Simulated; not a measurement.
PtW (rock salt) was relaxed and computed twice (plane waves, PAW), once with PBE and once with PBEsol.

|  | run 1 | run 2 |
|---|---|---|
| cell | a = b = c = 5.2601 Å, α = β = γ = 90.00° | a = b = c = 5.2016 Å, α = β = γ = 90.00° |
| ΔH_f (eV/atom) | 0.86 | 0.92 |
| B₀ by P(V) fit (GPa) | 221 | 243 |

**Question.** Which run used which functional?

**Answer.** Run 1 is PBE, run 2 is PBEsol.

Typed or built starts, not in the databases checked: PtW, rock salt. All cells were relaxed under the symmetry of their starts (and spin orders); stability against distortions was not tested throughout. Rows with no word on spin ran without spin polarisation. Scalar-relativistic: spin–orbit coupling is off unless named, which matters more the heavier the elements.

Potentials: the earlier of the program's two PAW sets. The files were generated under PBE; for other functionals the program regenerates the frozen cores, and for LDA and PBEsol the local potential too.

The program is a plane-wave DFT code.

Formation energies count from the lowest solids of the elements computed at the same level, not from gases.
